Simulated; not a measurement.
Relaxation of a generated trial cell of Ga in the AFLOW prototype A_tI8_139_h (as in C); 4 atoms in the cell, which starts as I4/mmm (No. 139), tI8; a = b = 6.4207 Å, c = 3.6861 Å, α = β = γ = 90.00°. These are r2SCAN (plane waves to 500 eV, PAW, scalar-relativistic) values and carry that method's errors. Γ-centred k-mesh 10×10×10 on the run's cell (coarser than for final values), Fermi–Dirac smearing 0.05 eV. This is the first round of the run.

The optimiser's lines from the output (shortened; P is positive under compression):

```
relax step   1: F+E_penalty+E_count = -15158.28139521 eV  Δ(F+E_penalty+E_count) = +0.000e0 eV  max|allowed force component| = 1.178e-1 eV/Å  Δτ_max = 0.0000 Å  P = +23.500 GPa  Ω = 75.981 Å³  (10 SCF iters, dr2 threshold 1.00e-7 eV, accepted)
relax step   2: F+E_penalty+E_count = -15159.23975306 eV  Δ(F+E_penalty+E_count) = -9.584e-1 eV  max|allowed force component| = 1.311e-1 eV/Å  Δτ_max = 0.0089 Å  P = +11.219 GPa  Ω = 84.789 Å³  (7 SCF iters, dr2 threshold 4.00e-7 eV, accepted)
relax step   3: F+E_penalty+E_count = -15159.63755218 eV  Δ(F+E_penalty+E_count) = -3.978e-1 eV  max|allowed force component| = 8.264e-2 eV/Å  Δτ_max = 0.0196 Å  P = +4.578 GPa  Ω = 92.043 Å³  (7 SCF iters, dr2 threshold 4.00e-7 eV, accepted)
relax step   4: F+E_penalty+E_count = -15159.78587732 eV  Δ(F+E_penalty+E_count) = -1.483e-1 eV  max|allowed force component| = 9.424e-2 eV/Å  Δτ_max = 0.0299 Å  P = +1.341 GPa  Ω = 96.758 Å³  (7 SCF iters, dr2 threshold 4.00e-7 eV, accepted)
relax step   5: F+E_penalty+E_count = -15159.87656451 eV  Δ(F+E_penalty+E_count) = -9.069e-2 eV  max|allowed force component| = 1.499e-1 eV/Å  Δτ_max = 0.0596 Å  P = +0.666 GPa  Ω = 96.006 Å³  (7 SCF iters, dr2 threshold 4.00e-7 eV, accepted)
relax step   6: F+E_penalty+E_count = -15159.90282309 eV  Δ(F+E_penalty+E_count) = -2.626e-2 eV  max|allowed force component| = 4.059e-2 eV/Å  Δτ_max = 0.0722 Å  P = -0.378 GPa  Ω = 94.838 Å³  (7 SCF iters, dr2 threshold 4.00e-7 eV, accepted)
relax step   7: F+E_penalty+E_count = -15159.90880640 eV  Δ(F+E_penalty+E_count) = -5.983e-3 eV  max|allowed force component| = 1.438e-2 eV/Å  Δτ_max = 0.0006 Å  P = +0.255 GPa  Ω = 94.017 Å³  (5 SCF iters, dr2 threshold 4.00e-7 eV, accepted)
relax step   8: F+E_penalty+E_count = -15159.90910819 eV  Δ(F+E_penalty+E_count) = -3.018e-4 eV  max|allowed force component| = 2.050e-2 eV/Å  Δτ_max = 0.0163 Å  P = +0.172 GPa  Ω = 94.897 Å³  (6 SCF iters, dr2 threshold 2.10e-7 eV, accepted)
relax step   9: F+E_penalty+E_count = -15159.90976013 eV  Δ(F+E_penalty+E_count) = -6.519e-4 eV  max|allowed force component| = 2.406e-3 eV/Å  Δτ_max = 0.0068 Å  P = +0.003 GPa  Ω = 94.943 Å³  (6 SCF iters, dr2 threshold 2.32e-7 eV, accepted)
relax step  10: F+E_penalty+E_count = -15159.92139003 eV  Δ(F+E_penalty+E_count) = -1.163e-2 eV  max|allowed force component| = 2.418e-3 eV/Å  Δτ_max = 0.0000 Å  P = +0.075 GPa  Ω = 94.943 Å³  stress off target by 1.45e-1 GPa  SCF on the basis re-selected at this cell (its energy is not comparable with the rows above)  (8 SCF iters)
relax step  11: F+E_penalty+E_count = -15159.92141193 eV  Δ(F+E_penalty+E_count) = -2.190e-5 eV  max|allowed force component| = 4.662e-4 eV/Å  Δτ_max = 0.0013 Å  P = -0.002 GPa  Ω = 95.038 Å³  (5 SCF iters, dr2 threshold 5.23e-8 eV, accepted)
relax step  12: F+E_penalty+E_count = -15159.92144746 eV  Δ(F+E_penalty+E_count) = -3.552e-5 eV  max|allowed force component| = 4.755e-4 eV/Å  Δτ_max = 0.0000 Å  P = -0.002 GPa  Ω = 95.038 Å³  stress off target by 2.25e-3 GPa  SCF on the basis re-selected at this cell (its energy is not comparable with the rows above)  (5 SCF iters)
```

From the first to the last row the energy changes by -0.41 eV/atom and the volume by +25.1 %. The last row is marked as not comparable with the walk above it, whose basis was carried along; it does compare with step 1, since both stand on a basis selected at the nominal cutoff for their own cell.

Later rounds, restarted from the end of this one on a renewed k-mesh, logged 7 more steps and released under 0.01 eV/atom more. The final structure after all rounds: I4/mmm (No. 139), tI8; a = 6.484 Å, b = 6.484 Å, c = 4.531 Å, α = 90.00°, β = 90.00°, γ = 90.00°. Between re-selections the logged energies stand on a plane-wave basis carried along with the cell. No spin polarisation in the result.

The run could not lose the symmetry of its start, so the end can be a saddle point.

The relaxed structure here is a generated cell of Ga: the first start was made by placing the elements on the sites of a structure type, and the end was not matched to a known phase here, so it may be hypothetical. Known forms of Ga include space group No. 64.
